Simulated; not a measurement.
An input:

Input:
```yaml
crystal:
  lattice:
    - [0.0, 1.7657326858, 1.7657326858]
    - [1.7657326858, 0.0, 1.7657326858]
    - [1.7657326858, 1.7657326858, 0.0]
  atoms:
    - { symbol: C, position: [0.0, 0.0, 0.0] }
    - { symbol: C, position: [0.25, 0.25, 0.25] }
kpoints:
  mp_grid: { grid: [13, 13, 13] }
basis: { xc_grid: 2 }
hamiltonian:
  xc: lda
  pseudopotentials: { paw: { folder: ./paw }, kind: paw }
scf:
  occupations: { method: gaussian, width: 0.01 }
relax:
  f_tol: 0.01
  max_steps: 60
  cell: { stress_tol: 0.03 }
output: { eigenvalues: true }
```

**Question.** How many symmetry operations and irreducible k-points will the run report?

**Answer.** 48 operations, 84 of 2197 k-points.

**Question.** With a cutoff of 420 eV, how many plane waves at Γ?

**Answer.** 181.

It took around 1.9 core-seconds (rough) on shared server cores.

Space group Fd-3m (diamond). The cell was relaxed with LDA under the symmetry of its start.

Potentials: the earlier of the program's two PAW sets. The files were generated under PBE; for other functionals the program regenerates the frozen cores, and for LDA and PBEsol the local potential too.

The program is a plane-wave DFT code.
